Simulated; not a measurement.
Here is an unrelaxed guess for ZnCdO2.

```
Zn Cd O
1.0
     3.42427    0.00000    0.00000
     0.00000    3.42427    0.00000
     0.00000    0.00000    4.84265
Zn Cd O
1 1 2
Direct
  0.00000 0.00000 0.00000
  0.50000 0.50000 0.50000
  0.50000 0.00000 0.75000
  0.00000 0.50000 0.25000
```

The calculation used DFT PBE, scalar-relativistic, plane waves, PAW. Settings: cutoff 420 eV, Γ-centred mesh 6×6×4 on the computed 4-atom cell, Gaussian smearing of 0.10 eV; no spin polarisation.

Energies over the elements count from the elements' standard structures at the same level (O₂ as a molecule), with no fitted energy shifts.

Question: Estimate its pressure, forces and energy as it stands.

Answer: The pressure is 5.3 GPa (the mean over three directions, positive in compression), the largest force is 2.37 eV/Å, and the energy is −1.08 eV/atom against the elements. The shortest distance is 2.10 Å.

Question: How much does it gain on relaxing, and where does it end?

Answer: Relaxing gains about 0.10 eV/atom (the start's value is from the coarse mesh, so the gain is rough) in 9 ionic steps and ends at −1.18 eV/atom on the finer mesh. The symmetry stays P-4m2 (No. 115). The volume per atom grows by 1.6 %, from 14.2 to 14.4 Å³. The shortest distance goes from 2.10 Å (Cd–O and Zn–O) to 2.01 Å (Zn–O). Conventional cell: a = 3.414 Å, c = 4.951 Å. Around Zn lie 4 O at 2.01 Å; Cd is surrounded by 4 O at 2.21 Å; O has 2 Zn at 2.01 Å and 2 Cd at 2.21 Å.

The last run used a 14×14×10 mesh (in the run's order of axes) for its 4-atom cell and Gaussian smearing of 0.10 eV. The relaxation can't lower the symmetry of the start. A structure relaxed within its symmetry needn't be a true minimum.

Wall-clock times with 4 atoms in the input, where recorded: PBE single point (3 runs), 3.7 to 14 s each; PBE cell relaxation (2 runs), 40 s to 2.1 min each. They ran on one thread of Intel Xeon Platinum 8259CL (Skylake/Cascade Lake). Launch command: `dft run input.yaml --threads 1 --pin off --max-ram 2560MiB --backend cpu --events-out ev --progress --plain --runs-dir out`. Each time covers all that its run computed. The hosts were shared, and the program was a development build.
